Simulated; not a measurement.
According to DFT-PBE with PAW potentials, AlN in the hexagonal phase (P6_3mc; Al on 2a, Al on 2b, N on 2a, N on 2b) relaxes to a = 3.121 Å, c = 10.112 Å. Al on 2a has 4 nearest neighbours from 1.90 Å (tetrahedral); Al on 2b has 4 nearest neighbours from 1.90 Å (tetrahedral); N on 2a has 4 nearest neighbours from 1.91 Å (tetrahedral); N on 2b has 4 nearest neighbours from 1.90 Å (tetrahedral). Against the elements it lies at -1.35 eV/atom, with no fitted shifts.

The Kohn–Sham gap is 4.00 eV (direct). The valence maximum lies at Γ and the conduction minimum at Γ. The screened hybrid HSE06 puts the gap at 5.26 eV. Electrons at the band edge weigh 0.28 mₑ (isotropic). The hole mass is 0.24, 4.6, 4.6 mₑ (principal values).

The bulk modulus is 193 GPa. The relaxed-ion elastic constants in GPa are C11 = 369, C12 = 133, C13 = 84.2, C33 = 396, C44 = 106. The elastic constants imply a Debye temperature near 922 K. Perturbation theory gives ε∞ = 4.56 (xx = yy), 4.68 (zz). Letting the ions move raises it to ε0 = 8.50 (xx = yy), 9.20 (zz). Born charges are Al +2.54 to +2.59, N -2.56 e. The phonon dispersion is stable (no imaginary branch). Without the LO–TO term the highest mode at Γ lies at 813 cm⁻¹. Bader charges are Al +2.42 to +2.43, N -2.43 e.

A made-up cell: these elements were put on the sites of a structure type. Its sites differ from those of the usual phase in this space group: another stacking or structure type. The cell was relaxed with PBE under the symmetry of its start. The references are the lowest solids computed at this level, not always the standard phases (solids in place of the gases).

Potentials: the later of the program's two PAW sets.
